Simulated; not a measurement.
# Property card for SnS

SnS:
```xyz
4
Lattice="2.0019 -5.5884 0.0000 2.0019 5.5884 0.0000 0.0000 0.0000 4.0039" Properties=species:S:1:pos:R:3 pbc="T T T"
Sn     2.0019    -4.2182     1.0010
Sn     2.0019     4.2182     3.0029
S      2.0019    -1.6431     1.0010
S      2.0019     1.6431     3.0029
```

Space group Cmcm (No. 63); conventional cell a = c = 4.004 Å, b = 11.177 Å, α = β = γ = 90.00°.

Method: plane-wave PAW LDA. Geometry: relaxed at this level of theory. Other levels are named where they apply.

### Cell and energy

- Volume per atom = 22.40 Å³
- Density = 5.59 g/cm³
- Formation energy from the elements (no fitted shifts) = -0.49 eV/atom

### Electronic structure

* **Electronic character**: no gap, with almost no states at the Fermi level (zero-gap or semimetallic)
* **Density of states at the Fermi level**: 0.00 states/eV per atom (mean over ±0.08 eV)

### Mechanics

* **Bulk modulus (Birch–Murnaghan fit)**: 45.7 GPa
* **Pressure derivative B′**: 7.5

### Charges

- Bader charges: Sn +0.93, S -0.93 e

The first step of the workflow began from a Materials Project structure, measured or hypothetical; the Crystallography Open Database files this formula in space group No. 63, but the cells were not matched. It is not the phase usual at ambient conditions (space group No. 62). Symmetry was held in the LDA relaxation; its stability against distortions is not shown here. A crystal of weakly bound layers computed without a dispersion correction: the cell and the soft elastic constants depend strongly on that. The references are the lowest solids computed at this level, not always the standard phases. Spin–orbit coupling is left out wherever it is not named.

Potentials: the later of the program's two PAW sets.
